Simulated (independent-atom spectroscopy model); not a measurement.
**X-ray fluorescence of BAsO₄**

Material: BAsO₄, density 3.682 g/cm³ (from a cell in the Crystallography Open Database). Simulated primary fluorescence of a thick homogeneous sample (Sherman equation, xraylib cascade cross sections); no secondary enhancement or detector response. Only a fixed set of main lines is modelled (Kα, Kβ; from Sc Lℓ, Lη, Lα, Lβ1-4,6,15, Lγ1-3; from Gd Mα and Mβ, which are rough), and Siegbahn partners within 80 eV are merged at their weighted mean. Lines under 1 keV or 0.3 % are left out.

Conditions: 20.216 keV photons, incidence 45°, take-off 45° from the surface.

```
energy (keV)  assignment  relative intensity  depth (μm)
      10.532    As Kα1,2               100.0          45
      11.724    As Kβ1,3                16.6          51
      11.864      As Kβ2                0.62          52
```

The depth is the 1/e sampling depth of each line in this geometry.

No peak is listed for B, O: its lines are not excited, lie outside the range or fall under the cut.
